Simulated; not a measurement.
ScGeCN:
```
ScGeCN
1.0
    3.37899     0.00000     0.00000
   -1.68950     2.92629     0.00000
    0.00000     0.00000     5.28879
Sc Ge C N
1 1 1 1
Direct
  0.33333   0.66667   0.52620
  0.66667   0.33333   0.99923
  0.33333   0.66667   0.09267
  0.66667   0.33333   0.63189
```

Tensor components refer to the Cartesian frame of this cell.

Give the high-frequency dielectric tensor and the Born effective charge tensors of the independent atoms from DFPT, plane-wave PAW PBEsol.


ε∞:
```
8.33  0.00  0.00
0.00  8.33  0.00
0.00  0.00  7.90
```
Z* of atom 1 (Sc), rows: field, columns: displacement, in e:
```
3.20  0.00  0.00
0.00  3.20  0.00
0.00  0.00  3.50
```
Z* of atom 2 (Ge), rows: field, columns: displacement, in e:
```
2.84  0.00  0.00
0.00  2.84  0.00
0.00  0.00  2.76
```
Z* of atom 3 (C), rows: field, columns: displacement, in e:
```
-2.76   0.00   0.00
 0.00  -2.76   0.00
 0.00   0.00  -3.00
```
Z* of atom 4 (N), rows: field, columns: displacement, in e:
```
-3.28   0.00   0.00
 0.00  -3.28   0.00
 0.00   0.00  -3.26
```

Space group P3m1. The start of the workflow was typed in or built on a structure type; neither database checked (COD, Materials Project) lists it. Its standing as an ambient phase is unchecked. Symmetry was held in the PBEsol relaxation; whether a distortion lowers the energy is not shown. No spin polarisation was allowed. Spin–orbit coupling is left out wherever it is not named.

Potentials: the earlier of the program's two PAW sets. The files were generated under PBE; for other functionals the program regenerates the frozen cores, and for LDA and PBEsol the local potential too.
